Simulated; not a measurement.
Al₂ZnTe₄ in space group I-4 (No. 82; Al on 2d, Al on 2b, Zn on 2a, Te on 8g) is relaxed with HSE06 in a plane-wave PAW code. What lattice parameters of the conventional cell result?

a = 6.049 Å, c = 11.880 Å.

Give the free coordinates with the occupied sites.

In one choice of origin and axes:

```
atom  site  symmetry       x       y       z
----  ----  --------  ------  ------  ------
Al      2d      -4..  0.5000  0.0000  0.2500
Al      2b      -4..  0.0000  0.0000  0.5000
Zn      2a      -4..  0.0000  0.0000  0.0000
Te      8g         1  0.2429  0.2637  0.1322
```

Is it a metal or does it have a gap at this level?

A gap of 2.53 eV.

The workflow started from a Materials Project entry (that database holds measured and hypothetical structures alike); the Crystallography Open Database files this formula in space group No. 82, but the cells were not matched. Whether it is the stable phase at ambient conditions was not checked. Symmetry was held in the HSE06 relaxation; whether a distortion lowers the energy is not shown. The hybrid was solved on a coarse mesh, the path and, where they were found, the r²SCAN edge points; its band edges are the extreme levels among these. Scalar-relativistic: spin–orbit coupling is off unless named, which matters more the heavier the elements.

Potentials: the later of the program's two PAW sets.
